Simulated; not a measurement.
ScCo$_{2}$:
```
ScCo2
1.0
    0.00000     3.44556     3.44556
    3.44556     0.00000     3.44556
    3.44556     3.44556     0.00000
Sc Co
2 4
Direct
  0.50000   0.50000   0.50000
  0.75000   0.75000   0.75000
  0.12500   0.12500   0.12500
  0.62500   0.12500   0.12500
  0.12500   0.12500   0.62500
  0.12500   0.62500   0.12500
```
The run is spin-polarised; directions of the spins, atom by atom: ↓ ↓ ↑ ↑ ↑ ↑.

Relaxed with r²SCAN. Special points in fractions of this cell's reciprocal vectors: Γ (0.000, 0.000, 0.000); X (0.500, 0.000, 0.500); U (0.625, 0.250, 0.625); K (0.375, 0.375, 0.750); L (0.500, 0.500, 0.500); W (0.500, 0.250, 0.750).

**Question.** List the band energies nearest the Fermi level at these points for the unnamed program at the r²SCAN level (PAW).

**Answer.** In eV from the Fermi level; about four levels below and three above (degenerate sets whole), none deeper than 8.9 eV; points with the same levels are listed once.

| k | below | above |
|---|---|---|
| Γ ↑ | -0.40 -0.40 -0.07 -0.07 -0.07 | 0.98 1.75 1.75 1.75 |
| X ↑ | -1.77 -1.77 -0.14 -0.14 | 1.17 1.17 1.88 1.88 |
| U ↑ | -2.00 -1.95 -1.59 -0.89 | 0.26 1.01 1.61 |
| L ↑ | -2.11 -2.11 -1.81 -1.81 -0.72 | 0.93 1.00 1.00 |
| W ↑ | -1.61 -1.61 -0.64 -0.64 | 1.59 1.59 1.70 1.70 |
| Γ ↓ | -0.78 -0.78 -0.78 -0.21 -0.21 -0.21 | 0.26 0.26 0.26 |
| X ↓ | -1.32 -1.32 -1.23 -1.23 | 0.02 0.02 0.71 0.71 |
| U ↓ | -1.03 -0.88 -0.17 -0.14 | 0.81 0.83 0.96 0.96 |
| L ↓ | -1.29 -1.29 -0.11 -0.11 | 0.20 0.81 0.81 |
| W ↓ | -0.89 -0.89 -0.30 -0.30 | 0.88 0.88 1.00 1.00 |

Space group Fd-3m (cubic Laves (MgCu2 type)). The workflow started from an entry of the Crystallography Open Database (COD). Whether it is the stable phase at ambient conditions was not checked. The cell was relaxed with r²SCAN under the symmetry of its start, which this spin order keeps; whether a distortion lowers the energy is not shown. Magnetic state: ferrimagnetic, chosen from 4 collinear starts compared on coarse meshes (ties went to the first, and starts can fall back to one state), not a proven ground state. In experiment ScCo$_{2}$ is a paramagnet without ordered moments, so these spin-split levels are those of the r²SCAN state. Other orbital occupations within this spin state were not tried.

Potentials: the later of the program's two PAW sets.
